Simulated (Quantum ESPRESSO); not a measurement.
## Quadrupole interaction in HgI2

```
CELL_PARAMETERS angstrom
      2.48296    -3.72670     0.00000
      2.48296     3.72670     0.00000
      0.00000     0.00000    13.99666
ATOMIC_POSITIONS crystal
  Hg 0.65651 0.34349 0.00125
  Hg 0.34349 0.65651 0.50125
  I  0.60265 0.39735 0.63110
  I  0.39735 0.60265 0.13110
  I  0.08497 0.91503 0.37094
  I  0.91503 0.08497 0.87094
```
The cell comes from the Materials Project (a computed structure). It is HgI2 in Cmc2₁; whether this form has been observed was not checked. Stability against distortions was not tested. Forces on the atoms reach 0.15 eV/Å at this level. The layers lie 3.4 Å apart; this gap hangs on dispersion, and neither it nor the stacking was checked against the measured crystal.

Convention: |Vzz| is the largest principal value, η_Q = (Vxx − Vyy)/Vzz, |C_Q| = |eQVzz/h|. Cores are frozen. Hg, I had no test against all-electron runs. Spin–orbit coupling is left out, a limit on Hg, I.

Quadrupole moments taken as inputs (sizes, barn, from the tables of PySCF and pymatgen): ²⁰¹Hg 0.387, ¹²⁷I 0.696.

**Question.** What do the calculations give at each independent site (field gradients by PBE PAW (JTH datasets; density from pw.x of a modified build of Quantum ESPRESSO, gradients reconstructed from it by a script), 20 Ha, k-mesh 6×6×2 through Γ)?

**Answer.** 
```csv
site,site symmetry,Vzz (10²¹ V/m²),η_Q,∣C_Q∣ (MHz)
"Hg (atoms 1, 2)",m,-56.15,0.01,525 (²⁰¹Hg)
"I1 (atoms 3, 4)",m,72.67,0.01,1220 (¹²⁷I)
"I2 (atoms 5, 6)",m,70.91,0.06,1190 (¹²⁷I)
```
